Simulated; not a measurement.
The energy that a pulse needs to warm a small volume, and the thermal time constant, scale with heat capacity per volume.

The yardstick is α-quartz SiO2. A cube of 20 nm edge is warmed by 50 K from 300 K, with the heat capacity held at its 300 K value. All rows have a gap.

Computed with a plane-wave PAW program. C_V, highest phonon, zero-point energy, vibrational entropy: r²SCAN, harmonic phonons over the whole zone; volume per atom: r²SCAN, relaxed cell.

Runs started from generated or typed cells of the structure named: GaAs; CdS; CuI; ZnS. Spin–orbit coupling is left out unless named.

```csv
crystal,C_V at 300 K (J/(K·mol of atoms)),V (Å³/atom),highest phonon (cm⁻¹),zero-point energy (meV/atom),vibrational entropy at 300 K (J/(K·mol of atoms))
GaAs (zinc blende),23.2,22.74,287,34,32.3
CdS (zinc blende),23.2,25.38,296,32,36.5
AgBr (rock salt),24.6,24.20,130,14,53.2
"α-quartz SiO2, reference",14.7,12.62,1242,105,13.9
CuI (zinc blende),24.4,27.31,148,19,46.2
ZnS (zinc blende),22.5,19.56,342,40,29.3
CuCl (zinc blende),23.8,19.22,258,26,42.7
AgI (zinc blende),24.6,35.55,116,14,56.4
AgCl (rock salt),24.4,21.31,196,18,48.0
```

The figures follow from the printed values by these rules: share of the Dulong–Petit value = C_V/24.94; C per volume = C_V/(0.6022 V); energy = C per volume × edge³ × ΔT, with 1 nm³ = 10⁻²¹ cm³.

Compute share of 3R, heat capacity per volume and energy for AgI, showing the steps.


- share of 3R: 100 × 24.6/24.94 = 99 %
- heat capacity per volume: 24.6/(0.6022 × 35.55) = 1.149 J/(K·cm³)
- energy: 1.149 × 20³ × 50 × 10⁻⁶ = 0.46 fJ

Which order results for heat capacity per volume (lowest first)?

The same steps for every row:

```
crystal                   share of 3R (%)  C per volume (J/(K·cm³))  energy (fJ)
------------------------  ---------------  ------------------------  -----------
GaAs (zinc blende)                     93                     1.694         0.68
CdS (zinc blende)                      93                     1.518         0.61
AgBr (rock salt)                       99                     1.688         0.68
α-quartz SiO2, reference               59                     1.934         0.77
CuI (zinc blende)                      98                     1.484         0.59
ZnS (zinc blende)                      90                     1.910         0.76
CuCl (zinc blende)                     95                     2.056         0.82
AgI (zinc blende)                      99                     1.149         0.46
AgCl (rock salt)                       98                     1.901         0.76
```

Ranking by heat capacity per volume, lowest first: AgI (1.149 ± 0.043), CuI (1.484 ± 0.056) ≈ CdS (1.518 ± 0.057), AgBr (1.688 ± 0.063) ≈ GaAs (1.694 ± 0.063), AgCl (1.901 ± 0.071) ≈ ZnS (1.910 ± 0.071) ≈ α-quartz SiO2 (1.934 ± 0.072), CuCl (2.056 ± 0.077). The ± follows from allowances picked for this note (C_V 2 %, volume per atom 1 %, 3 % for the model), carried to first order and added in quadrature; ≈ joins neighbours closer than their two ± added in quadrature. On this figure 5 of 8 candidates do clearly better than the reference.

How does share of 3R go with zero-point energy in this set, and what is the usual reason?

Share of 3R falls with zero-point energy in these rows (rank correlation −0.99 over 9 rows). The usual reason: stiff, high-frequency modes are frozen out at room temperature.

Constant-volume harmonic values; C_P is higher, by little in stiff crystals and by several percent in soft ones. Where several phases of a formula are at hand, those over 0.1 eV/atom above the lowest were not drawn (by r²SCAN where it compared them, else by the largest value; a layered or molecular lowest phase counts only with a dispersion term); other phases could lie lower still. The rows are a sample and no shortlist: familiar crystals first, some related and some not, whatever their agreement with measurement; tables with many equal figures were not kept. Limits of the draw: crystals with a gap; no unfamiliar magnets, and cubic perovskites only if shown or known to be stable. As a rule kept out of such tables: 4f compounds, open-shell compounds run without a Hubbard term, cells found unstable in the tests at hand, cells close to a higher symmetry, and runs set to a pressure or over 12 % in volume from the crystal's fullest run.
